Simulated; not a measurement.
Given:

K$_{2}$NaCuF$_{6}$:
```cif
data_CuF6K2Na
_chemical_formula_sum 'K2 Na1 Cu1 F6'
_space_group_name_H-M_alt 'P 1'
_space_group_IT_number 1
_cell_length_a 5.78900
_cell_length_b 5.78900
_cell_length_c 5.78900
_cell_angle_alpha 60.000
_cell_angle_beta 60.000
_cell_angle_gamma 60.000
loop_
_space_group_symop_operation_xyz
  'x, y, z'
loop_
_atom_site_label
_atom_site_type_symbol
_atom_site_fract_x
_atom_site_fract_y
_atom_site_fract_z
_atom_site_occupancy
K1 K 0.25000 0.25000 0.25000 1
K2 K 0.75000 0.75000 0.75000 1
Na1 Na 0.50000 0.50000 0.50000 1
Cu1 Cu 0.00000 0.00000 0.00000 1
F1 F 0.76948 0.23052 0.76948 1
F2 F 0.23052 0.76948 0.23052 1
F3 F 0.76948 0.23052 0.23052 1
F4 F 0.23052 0.76948 0.76948 1
F5 F 0.76948 0.76948 0.23052 1
F6 F 0.23052 0.23052 0.76948 1
```
The run is spin-polarised.

This is the r²SCAN-relaxed structure.

Problem. All from the unnamed program at the r²SCAN level (PAW), unless another level is named. Give the Bader charges.

Solution. K +0.90, Na +0.90, Cu +1.75, F -0.74 e.

Space group Fm-3m. The first step of the workflow began from a Materials Project structure, measured or hypothetical; the Crystallography Open Database copy checked does not list it. Its standing as an ambient phase is unchecked. The r²SCAN relaxation kept the symmetry of its start; whether a distortion lowers the energy is not shown. The final state is ferromagnetic, chosen from 3 collinear starts compared on coarse meshes (the two antiferromagnetic ones came out marginally lower, which counted as a tie, and ties went to the first), not a proven ground state. Other orbital occupations within this spin state were not tried. No Hubbard U is applied.

Potentials: the later of the program's two PAW sets.
